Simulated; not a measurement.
A starting guess for Be:

```yaml
crystal:
  lattice:
    - [2.29000, 0.00000, 0.00000]
    - [-1.14500, 1.98320, 0.00000]
    - [0.00000, 0.00000, 3.58843]
  atoms:
    - { symbol: Be, position: [0.33333, 0.66667, 0.75000] }
    - { symbol: Be, position: [0.66667, 0.33333, 0.25000] }
```

What pressure does DFT-r²SCAN with PAW potentials find here?

-3.6 GPa.

Cell and atoms are relaxed under the start's symmetry. What changes?

The volume shrinks by 3.0 % and the energy changes by -3 meV/atom; space group P6_3/mmc. Structure at the end of this first relaxation, on a 16×16×9 k-mesh:
```yaml
crystal:
  lattice:
    - [2.26438, 0.00000, 0.00000]
    - [-1.13219, 1.96101, 0.00000]
    - [0.00000, 0.00000, 3.55959]
  atoms:
    - { symbol: Be, position: [0.33333, 0.66667, 0.75000] }
    - { symbol: Be, position: [0.66667, 0.33333, 0.25000] }
```

The r²SCAN relaxation kept the symmetry of its start.

Potentials: the earlier of the program's two PAW sets. The files were generated under PBE; for other functionals the program regenerates the frozen cores, and for LDA and PBEsol the local potential too.
